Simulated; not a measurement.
Relaxed Ti₃AlC (anti-perovskite):

```yaml
crystal:
  lattice:
    - [8.21147, 0.00000, 0.00000]
    - [4.10574, 4.10574, 0.00000]
    - [0.00000, 0.00000, 4.10574]
  atoms:
    - { symbol: Ti, position: [0.00000, 0.50000, 0.00000] }
    - { symbol: Ti, position: [0.50000, 0.50000, 0.00000] }
    - { symbol: Ti, position: [0.75000, 0.50000, 0.50000] }
    - { symbol: Ti, position: [0.25000, 0.50000, 0.50000] }
    - { symbol: Ti, position: [0.25000, 0.00000, 0.50000] }
    - { symbol: Ti, position: [0.75000, 0.00000, 0.50000] }
    - { symbol: Al, position: [0.00000, 0.00000, 0.00000] }
    - { symbol: Al, position: [0.50000, 0.00000, 0.00000] }
    - { symbol: C, position: [0.00000, 0.50000, 0.50000] }
    - { symbol: C, position: [0.50000, 0.50000, 0.50000] }
```

The atoms are displaced by Q × the pattern below (from a DFPT mode at M = (0.5, 0.5, 0.0), largest move 1; Q in Å), at fixed cell. It is one choice among 2 degenerate patterns. (q is in reciprocal vectors of the primitive cell; the cell shown is doubled to hold the pattern.)

```tsv
atom	x	y	z
Ti1	0.334	0.000	0.000
Ti2	-0.334	0.000	0.000
Al7	0.000	-1.000	0.000
Al8	0.000	1.000	0.000
C9	-0.121	0.000	0.000
C10	0.121	0.000	0.000
```

Atoms not listed stay in place.

Computed with LDA (plane waves to 420 eV, PAW, scalar-relativistic). k mesh 11×11×11 (Γ-centred), Fermi-Dirac smearing 0.05 eV. With partly filled bands, energies and forces of such displacements shift with the k mesh and the smearing. This structure of Ti3AlC comes from the Materials Project and wasn't matched to a measured cell, so whether it has been observed is unchecked. Ti3AlC is run without spin polarisation. Ti3AlC was relaxed with its symmetry unable to fall.

```
Q (Å)   −dE/dQ from forces (eV/Å)
------  -------------------------
-0.100                      1.956
-0.083                      1.626
-0.067                      1.298
-0.050                      0.972
-0.033                      0.647
-0.017                      0.323
0.000                       0.000
0.017                      -0.323
0.033                      -0.647
0.050                      -0.972
0.067                      -1.298
0.083                      -1.626
0.100                      -1.956
```

### Question
What harmonic wavenumber does the curvature at Q = 0 give?

### Answer
285 cm⁻¹. E″ = 19.40 eV/Å², M = Σ mᵢ|uᵢ|² = 65.0 u, ν̃ = 521.5·√(|E″|/M).

(For displaced atoms, the force is minus the slope of the energy, and its curvature is a force constant, which sets phonon frequencies.)
